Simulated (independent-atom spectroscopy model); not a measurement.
Calculated by the mixture rule from the Elam, Ravel and Sieber tables (narrow beam). Densities come from database cells, mostly DFT-relaxed, and some compounds are hypothetical. Photon energy 100 keV.

Q: Order these materials by narrow-beam half-value layer (mm), smallest first.
A. Sm₃P₆Pd₂₀ (9.996 g/cm³)
B. YCo₉Si₄ (7.126 g/cm³)
C. AlBiSeCl₄ (3.538 g/cm³)
D. KAg₃S₂ (4.772 g/cm³)
E. InBiO₃ (8.485 g/cm³)
F. CsCrI₃ (4.56 g/cm³)

A: E (0.218), A (0.449), C (0.698), F (0.828), D (1.25), B (2.29).
